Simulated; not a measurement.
Question: HfRh (CsCl type, space group No. 221) is relaxed with PBE (plane waves, PAW). What lattice parameters of the conventional cell result?

Answer: a = 3.274 Å.

Space group Pm-3m (CsCl type). The workflow started from an entry of the Crystallography Open Database (COD). Whether it is the stable phase at ambient conditions was not checked. The PBE relaxation kept the symmetry of its start; whether a distortion lowers the energy is not shown. The run is not spin-polarised. Scalar-relativistic: spin–orbit coupling is off unless named, which matters more the heavier the elements.

Potentials: the later of the program's two PAW sets.
